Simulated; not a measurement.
A starting guess for MgTe:

```
CELL_PARAMETERS angstrom
      4.16564     0.00000     0.00000
      0.00000     4.16564     0.00000
      0.00000     0.00000     7.33489
ATOMIC_POSITIONS crystal
  Mg 0.00000 0.50000 0.00000
  Mg 0.50000 0.00000 0.50000
  Te 0.00000 0.00000 0.25000
  Te 0.00000 0.00000 0.75000
```

Question: What pressure does plane-wave PAW PBEsol find here?

Answer: 3.6 GPa.

Question: Cell and atoms are relaxed under the start's symmetry. What changes?

Answer: The volume grows by 7.8 % and the energy changes by -43 meV/atom; space group P4_2/mmc. Structure at the end of this first relaxation, on a coarse k-mesh:
```
CELL_PARAMETERS angstrom
      4.20667     0.00000     0.00000
      0.00000     4.20667     0.00000
      0.00000     0.00000     7.75338
ATOMIC_POSITIONS crystal
  Mg 0.00000 0.50000 0.00000
  Mg 0.50000 0.00000 0.50000
  Te 0.00000 0.00000 0.25000
  Te 0.00000 0.00000 0.75000
```

A made-up cell: these elements were put on the sites of a structure type; neither database checked (COD, Materials Project) lists it. COD files the formula under space group No. 186, so this cell is another polymorph or a model. Whether it is the stable phase at ambient conditions was not checked. The PBEsol relaxation kept the symmetry of its start; its stability against distortions is not shown here. Scalar-relativistic: spin–orbit coupling is off unless named, which matters more the heavier the elements.

Potentials: the later of the program's two PAW sets.
